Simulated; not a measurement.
InP (wurtzite)

```xyz
4
Lattice="4.1690 0.0000 0.0000 -2.0845 3.6104 0.0000 0.0000 0.0000 6.8456" Properties=species:S:1:pos:R:3 pbc="T T T"
In     2.0845     1.2035     6.8446
In     0.0000     2.4070     3.4218
P      2.0845     1.2035     4.2808
P      0.0000     2.4070     0.8581
```

This relaxed cell (volume V₀) is scaled evenly in all directions, its shape held. The atoms relax within the cell's symmetry.

The numbers are results of r2SCAN (plane waves to 500 eV, PAW, scalar-relativistic), not measurements. k mesh 10×10×5 (Γ-centred), Fermi-Dirac smearing 0.05 eV. E stands for the smeared free energy. Stress and pressure are positive under compression. With the shape held, the modulus is that of even scaling; a crystal free to change shape is softer. InP was placed on the wurtzite prototype; this phase is known from nanowires, while bulk InP at ambient conditions is zincblende (space group No. 216). InP was relaxed with its symmetry unable to fall. ΔE is measured from the relaxed starting cell.

```json
[
 {"V (Å³/atom)": "21.638", "ΔE (meV/atom)": "192.6"},
 {"V (Å³/atom)": "22.462", "ΔE (meV/atom)": "115.2"},
 {"V (Å³/atom)": "23.287", "ΔE (meV/atom)": "60.7"},
 {"V (Å³/atom)": "24.111", "ΔE (meV/atom)": "withheld"},
 {"V (Å³/atom)": "24.935", "ΔE (meV/atom)": "6.0"},
 {"V (Å³/atom)": "25.760", "ΔE (meV/atom)": "0.0"},
 {"V (Å³/atom)": "26.584", "ΔE (meV/atom)": "5.3"},
 {"V (Å³/atom)": "27.408", "ΔE (meV/atom)": "19.9"},
 {"V (Å³/atom)": "28.233", "ΔE (meV/atom)": "42.4"},
 {"V (Å³/atom)": "29.057", "ΔE (meV/atom)": "71.5"},
 {"V (Å³/atom)": "29.881", "ΔE (meV/atom)": "105.9"}
]
```

Question: Fit a third-order Birch-Murnaghan form (E₀, V₀, B₀, B₀′ free) to the given rows and predict ΔE at V = 24.111.

Answer: Least squares on the 10 given rows: ΔE = E₀ + (9V₀B₀/16)·y²·[2 + (B₀′ − 4)y], y = (V₀/V)^(2/3) − 1, with V₀ = 25.763 Å³/atom, B₀ = 67.75 GPa (160.2 GPa = 1 eV/Å³; the term in eV is multiplied by 1000), B₀′ = 4.53, E₀ = 0.07 meV/atom; root-mean-square residual 0.05 meV/atom. At 24.111 the fit gives 25.4 meV/atom; the calculation gives 25.4 meV/atom, the same to the digits shown. For the pressure the fit gives 5.2 GPa against the computed 5.2 GPa.

(A scan under strain: stresses follow from slopes of the energy per volume, elastic moduli from its curvatures.)
